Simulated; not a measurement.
## A decomposition energy, worked out: SbAs3

These are results of DFT PBE, scalar-relativistic, plane waves, PAW, not measurements. Settings: cutoff 420 eV, Γ-centred meshes spaced at most about 0.3 Å⁻¹, and about 0.25 Å⁻¹ or finer for metals (2π included), Gaussian smearing. No spin polarisation.

Energies over the elements count from the elements' standard structures at the same level, with no fitted energy shifts.

These are static total energies at zero pressure. These runs have no spin–orbit coupling, which can matter for Sb. The reference form of As is held partly by dispersion forces, which this level lacks.

A trial structure of SbAs3 (reached from: random cell; relaxed: space group P6/mmm (No. 191), a = 5.989 Å, c = 2.894 Å) has a formation energy of 0.304 eV/atom. It holds Sb–Sb chains (shortest 2.89 Å). At its composition the lowest mixture among the elements and 1 reference phase computed alike (others may be missing) consists of these:

```tsv
phase	source	ΔE_f (eV/atom)
As (solid)	element	-0.001
SbAs (R3m)	Materials Project	-0.010
```

The lowest database cell of As (-0.001) lies slightly below the reference, hence the non-zero entry.

Question: Write the balanced decomposition and find its energy per atom, per formula unit and per mole of formula units.

Answer: Balancing Sb and As gives SbAs3 → 2 As + SbAs. The left side holds 4 atoms, and the products take 2/4 (As) and 2/4 (SbAs) of them. The mixture therefore lies at 2/4 × (-0.001) + 2/4 × (-0.010) = -0.006 eV/atom. The reaction energy is -0.006 − (0.304) = -0.310 eV/atom. Times 4 atoms that is -1.240 eV per SbAs3, and times 96.485 it is -120 kJ per mole of SbAs3. Decomposition is downhill, so the trial structure is unstable against this mixture.
